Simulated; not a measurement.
MgTe (wurtzite, P6_3mc) at seven volumes, plane-wave PAW LDA, shape and atoms relaxed at each. One row is withheld.

```csv
V (Å³/atom),P (GPa),gap on the k-mesh (eV)
29.392,?,?
30.361,2.73,2.72
31.330,1.26,2.57
32.299,0.00,2.43
33.268,-1.07,2.29
34.237,-1.99,2.16
35.206,-2.78,2.04
```

### Question
Fit the shown pressures and predict the withheld one.

### Answer
P = (3/2)B₀(x^(7/2) − x^(5/2))[1 + (3/4)(B′ − 4)(x − 1)] with x = (V₀/V)^(2/3). Least squares on the six rows gives V₀ = 32.301 Å³/atom, B₀ = 38.7 GPa, B′ = 4.21. At V = 29.392, x = 1.0649 and P = 4.46 GPa. The run itself gave 4.44 GPa.

### Question
Do the same for the gap.

### Answer
A parabola in y = ln(V/V₀) gives E_g = 2.43 + (-4.6)y + (2)y² eV; at y = -0.0944 that is 2.88 eV. The run gave 2.88 eV.

Symmetry was held in the LDA relaxation; of distortions, only those at the zone centre were tested. Spin–orbit coupling is left out wherever it is not named.

Potentials: the later of the program's two PAW sets.
